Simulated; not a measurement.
Each is relaxed and computed with an electronic-structure code at the r²SCAN level (PAW). Which is the only metal?
(A) Si3Ge, P-4m2 (Si on 2g, Si on 1a, Ge on 1c)
(B) SiGe, Pmma (Si on 2e, Ge on 2f)
(C) Si3N4, P6_3/m (Si on 6h, N on 2d, N on 6h)
(D) Zr3Si2, P4/mbm (Zr on 4h, Zr on 2a, Si on 4g)

D, Zr3Si2, P4/mbm (Zr on 4h, Zr on 2a, Si on 4g). Zr3Si2: metal; Si3Ge: gap 0.56 eV (indirect); Si3N4: gap 4.99 eV (indirect); SiGe: gap 0.58 eV (indirect). Typed or built starts, not in the databases checked: Si3Ge, P-4m2 (Si on 2g, Si on 1a, Ge on 1c); SiGe, Pmma (Si on 2e, Ge on 2f). Standing as an ambient phase not checked: Zr3Si2, P4/mbm (Zr on 4h, Zr on 2a, Si on 4g). All cells were relaxed under the symmetry of their starts (and spin orders); stability against distortions was not tested throughout. Rows with no word on spin ran without spin polarisation. Scalar-relativistic: spin–orbit coupling is off unless named, which matters more the heavier the elements.

Potentials: the earlier of the program's two PAW sets. The files were generated under PBE; for other functionals the program regenerates the frozen cores, and for LDA and PBEsol the local potential too.
